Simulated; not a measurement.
VS2:
Space group P-3m1 (No. 164); a = b = 3.127 Å, c = 5.756 Å, α = β = 90.00°, γ = 120.00°

```csv
atom,site,symmetry,x,y,z
V,1a,-3m.,0.0000,0.0000,0.0000
S,2d,3m.,0.3333,0.6667,0.2544
```

Relaxed with PBEsol.

### Question
Decompose the optical modes at the zone centre into irreducible representations, and say which are infrared and Raman allowed.

### Answer
Point group -3m: Γ_opt = A1g + A2u + Eg + Eu. Infrared: A2u, Eu. Raman: A1g, Eg.

### Question
Assign frequencies (DFPT, the unnamed program at the PBEsol level (PAW)).

### Answer
Eg 256, Eu 263, A1g 371, A2u 446 cm⁻¹.

The workflow started from a Materials Project entry (that database holds measured and hypothetical structures alike); the Crystallography Open Database copy checked does not list it. Its standing as an ambient phase is unchecked. The PBEsol relaxation kept the symmetry of its start; of distortions, only those at the zone centre were tested. The workflow began spin-polarised and lost its moments. A crystal of weakly bound layers computed without a dispersion correction: the cell and the soft elastic constants depend strongly on that. As this level gives no gap, phonon frequencies hold no LO–TO term and depend on the k-mesh and smearing (Fermi–Dirac, 0.1 eV here).

Potentials: the later of the program's two PAW sets.
